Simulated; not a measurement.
ZrIr$_{2}$ (cubic Laves (MgCu2 type), Fd-3m) at seven volumes, PBEsol (plane waves, PAW), scaled uniformly. One row is withheld.

```csv
V (Å³/atom),P (GPa)
15.032,31.63
15.527,19.28
16.023,8.84
16.518,0.01
17.014,-7.44
17.509,?
18.005,-19.02
```

Fit the shown pressures and predict the withheld one.

Third-order Birch–Murnaghan: P = (3/2)B₀(x^(7/2) − x^(5/2))[1 + (3/4)(B′ − 4)(x − 1)] with x = (V₀/V)^(2/3). Least squares on the six rows gives V₀ = 16.519 Å³/atom, B₀ = 269.5 GPa, B′ = 4.62. At V = 17.509, x = 0.9619 and P = -13.72 GPa. The run itself gave -13.73 GPa.

The first step of the workflow began from a Materials Project structure, measured or hypothetical; the Crystallography Open Database files this formula in space group No. 227, but the cells were not matched. Whether it is the stable phase at ambient conditions was not checked. The cell was relaxed with PBEsol under the symmetry of its start. At this level the phase is dynamically unstable (imaginary phonons). The run is not spin-polarised. Scalar-relativistic: spin–orbit coupling is off unless named, which matters more the heavier the elements.

Potentials: the later of the program's two PAW sets.
